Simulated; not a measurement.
MnO:
```yaml
crystal:
  lattice:
    - [3.15917, 0.00000, 0.00000]
    - [0.00000, 4.41915, 0.00000]
    - [0.00000, 0.00000, 6.22515]
  atoms:
    - { symbol: Mn, position: [0.00000, 0.50000, 0.63246] }
    - { symbol: Mn, position: [0.50000, 0.00000, 0.36754] }
    - { symbol: Mn, position: [0.00000, 0.50000, 0.13246] }
    - { symbol: Mn, position: [0.50000, 0.00000, 0.86754] }
    - { symbol: O, position: [0.50000, 0.50000, 0.87960] }
    - { symbol: O, position: [0.00000, 0.00000, 0.12040] }
    - { symbol: O, position: [0.00000, 0.00000, 0.62040] }
    - { symbol: O, position: [0.50000, 0.50000, 0.37960] }
```
The run is spin-polarised; directions of the spins, atom by atom: ↓ ↓ ↑ ↑ 0 0 0 0.

Relaxed with HSE06.

Q: Give the Bader charges and basin volumes of the independent atoms, plane-wave PAW HSE06.

A: 

```csv
atom,Bader charge (e),Bader volume (Å³)
Mn1,+1.49,9.4
O5,-1.49,12.3
```

Space group Pmmn. The workflow started from a Materials Project entry (that database holds measured and hypothetical structures alike); the Crystallography Open Database copy checked does not list it. The cell is a slightly distorted form of rocksalt, the phase usual at ambient conditions (space group No. 225): each Mn has six O neighbours in a nearly regular octahedron. The spins do not follow the type-II antiferromagnetic order known for rocksalt MnO. The cell was relaxed with HSE06 under the symmetry of its start, as lowered by the spin order; whether a distortion lowers the energy is not shown. Spin order of the final state: antiferromagnetic, the only order run, not a proven ground state. Other orbital occupations within this spin state were not tried.

Potentials: the later of the program's two PAW sets.
